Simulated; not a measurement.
## Nb$_{2}$O$_{5}$, first-principles data

Nb$_{2}$O$_{5}$:
```
CELL_PARAMETERS angstrom
      6.43444     1.91018     0.00000
     -6.43444     1.91018     0.00000
     -0.04558     0.00000     3.95773
ATOMIC_POSITIONS crystal
  Nb 0.85338 0.14662 0.93767
  Nb 0.14662 0.85338 0.06233
  O  0.85114 0.14886 0.48676
  O  0.14886 0.85114 0.51324
  O  0.00000 0.00000 0.00000
  O  0.68485 0.31515 0.00376
  O  0.31515 0.68485 0.99624
```

Space group C2/m (No. 12); conventional cell a = 12.8689 Å, b = 3.8204 Å, c = 3.9580 Å, α = 90.00°, β = 90.66°, γ = 90.00°.

Method: DFT-PBEsol with PAW potentials. The cell and atoms are relaxed at this level. Other levels are named where they apply.

Cell and energy:

```json
{
 "volume_per_atom": "13.90 Å³",
 "density": "4.54 g/cm³",
 "Formation energy from the elements (no fitted shifts)": "-2.65 eV/atom"
}
```

Electronic structure:

```json
{
  "band_gap": "2.17 eV (indirect)",
  "valence_band_maximum": "at L2 (k = 0.000, 0.500, 0.500 in fractions of the reciprocal vectors)",
  "conduction_band_minimum": "at Y2 (k = 0.500, 0.500, 0.000 in fractions of the reciprocal vectors)",
  "smallest_direct_gap_on_the_standard_path": "2.90 eV",
  "electron_effective_mass": "0.43, 0.46, 1.9 mₑ (principal values)",
  "Electron effective mass with spin–orbit coupling": "0.43, 0.46, 1.9 mₑ (principal values)",
  "HSE06 gap on the PBEsol cell": "3.62 eV",
  "Gap with spin–orbit coupling": "2.17 eV"
}
```

Mechanics:

```json
{
 "Bulk modulus (Birch–Murnaghan fit)": "146 GPa",
 "Pressure derivative B′": "8.0",
 "Elastic constants (relaxed ions, GPa)": "C11 = 288, C22 = 312, C33 = 250, C12 = 161, C13 = 92.0, C23 = 66.4, C44 = 51.4, C55 = 51.2, C66 = 23.3, C15 = -0.9, C25 = -5.2, C35 = 3.6, C46 = 1.6",
 "mechanical_stability": "stable (all eigenvalues of C positive)",
 "hill_bulk_and_shear_moduli": "162 and 53.8 GPa",
 "Young's modulus": "145 GPa",
 "Poisson's ratio": "0.35",
 "debye_temperature_from_the_elastic_constants": "479 K"
}
```

Dielectric response:

```json
{
 "Electronic dielectric constant ε∞ (DFPT)": "5.17 (xx), 5.12 (yy), 5.46 (zz)",
 "Static dielectric constant ε0 (ions relaxed, cell fixed)": "28.9 (xx), 29.9 (yy), 15.3 (zz)",
 "Born charges (a third of the trace)": "Nb +7.07, O -3.02 to -2.59 e"
}
```

Phonons:

```json
{
  "Highest zone-centre frequency (without LO–TO term)": "812 cm⁻¹",
  "zone_centre_stability": "no imaginary mode at Γ"
}
```

The first step of the workflow began from a Materials Project structure, measured or hypothetical; the Crystallography Open Database copy checked does not list it. COD files the formula under space group No. 3, 15, 139. Its standing as an ambient phase is unchecked. Symmetry was held in the PBEsol relaxation. The run is not spin-polarised. The references are the lowest solids computed at this level, not always the standard phases (solids in place of the gases). Scalar-relativistic: spin–orbit coupling is off unless named, which matters more the heavier the elements.

Potentials: the later of the program's two PAW sets.
